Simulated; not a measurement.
NbN:
```cif
data_NNb
_chemical_formula_sum 'Nb1 N1'
_space_group_name_H-M_alt 'P-6m2'
_space_group_IT_number 187
_space_group_name_Hall 'P -6 2'
_cell_length_a 2.95294
_cell_length_b 2.95294
_cell_length_c 2.87646
_cell_angle_alpha 90.000
_cell_angle_beta 90.000
_cell_angle_gamma 120.000
loop_
_atom_site_label
_atom_site_type_symbol
_atom_site_symmetry_multiplicity
_atom_site_Wyckoff_symbol
_atom_site_fract_x
_atom_site_fract_y
_atom_site_fract_z
_atom_site_occupancy
Nb1 Nb 1 a 0.00000 0.00000 0.00000 1
N1 N 1 f 0.66667 0.33333 0.50000 1
```

Relaxed at zero pressure with plane-wave PAW r²SCAN.

Q: The volume is lowered by 3 % and shape and atoms relax at that volume. What pressure results, and how do the axes share the change?

A: 10.7 GPa; a -1.1 %, b -1.1 %, c -0.9 %; the energy rises by 11 meV/atom.

Q: Give the new structure.

A: 
Space group P-6m2 (No. 187); a = b = 2.9211 Å, c = 2.8514 Å, α = β = 90.00°, γ = 120.00°

| atom | site | symmetry | x | y | z |
|---|---|---|---|---|---|
| Nb | 1a | -6m2 | 0.0000 | 0.0000 | 0.0000 |
| N | 1f | -6m2 | 0.6667 | 0.3333 | 0.5000 |

The phase is kept; no other phase was compared at this pressure.

The cell is a constructed one: a structure type filled with these elements; the Crystallography Open Database files this formula in space group No. 187, but the cells were not matched. It is not the phase usual at ambient conditions (space group No. 225). The r²SCAN relaxation kept the symmetry of its start; whether a distortion lowers the energy is not shown. No spin polarisation was allowed.

Potentials: the later of the program's two PAW sets.
